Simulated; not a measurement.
Data sheet: FeTe (DFT)

FeTe:
```
CELL_PARAMETERS angstrom
      3.58038     0.00000     0.00000
      0.00000     3.58038     0.00000
      0.00000     0.00000     6.40556
ATOMIC_POSITIONS crystal
  Fe 0.50000 0.50000 0.00000
  Fe 0.00000 0.00000 0.00000
  Te 0.00000 0.50000 0.71693
  Te 0.50000 0.00000 0.28307
```
The run is spin-polarised; directions of the spins, atom by atom: ↑ ↑ 0 0.

Space group P4/nmm (No. 129); conventional cell a = b = 3.580 Å, c = 6.406 Å, α = β = γ = 90.00°.

Method: plane-wave PAW PBEsol. Structure relaxed to zero pressure with the same functional. Other levels are named where they apply.

**Cell and energy**

```yaml
volume_per_atom: 20.53 Å³
density: 7.42 g/cm³
Formation energy from the elements (no fitted shifts): -0.050 eV/atom
```

**Electronic structure**

```yaml
electronic_character: metallic (no gap)
Density of states at the Fermi level: 0.60 states/eV per atom (mean over ±0.08 eV)
```

**Magnetism**

```yaml
magnetic_order: ferromagnetic
net_moment: 0.97 μB per atom
```

The first step of the workflow began from a Materials Project structure, measured or hypothetical; the Crystallography Open Database copy checked does not list it. COD files the formula under space group No. 194. Whether it is the stable phase at ambient conditions was not checked. The PBEsol relaxation kept the symmetry of its start; its stability against distortions is not shown here. Spin order of the final state: ferromagnetic, chosen from 5 collinear starts compared on coarse meshes (ties went to the first, and starts can fall back to one state), not a proven ground state. No Hubbard U is applied. A crystal of weakly bound layers computed without a dispersion correction: the cell and the soft elastic constants depend strongly on that. The references are the lowest solids computed at this level, not always the standard phases. Spin–orbit coupling is left out wherever it is not named.

Potentials: the later of the program's two PAW sets.
